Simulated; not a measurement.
Crystals of one structure type (zinc blende) and one family of elements, relaxed and computed with an electronic-structure code at the PBEsol level (PAW).

```
crystal  V (Å³/atom)  B₀ by P(V) fit (GPa)
-------  -----------  --------------------
BN              5.86                   385
AlN            10.49                     ?
GaN            11.38                   188
BAs            13.55                   140
AlP            20.46                  86.8
InP            25.39                  66.8
AlSb           29.18                  53.7
```

Fit a straight line to ln B₀ against ln V and predict the withheld value.

Least squares on the 6 shown rows: ln B₀ = -1.22 × ln V + (8.138), with a scatter of 3 %. For AlN this gives 195. The run itself gave 200, within the scatter.

All cells were relaxed under the symmetry of their starts (and spin orders); stability against distortions was not tested throughout. Scalar-relativistic: spin–orbit coupling is off unless named, which matters more the heavier the elements.

Potentials: the later of the program's two PAW sets.
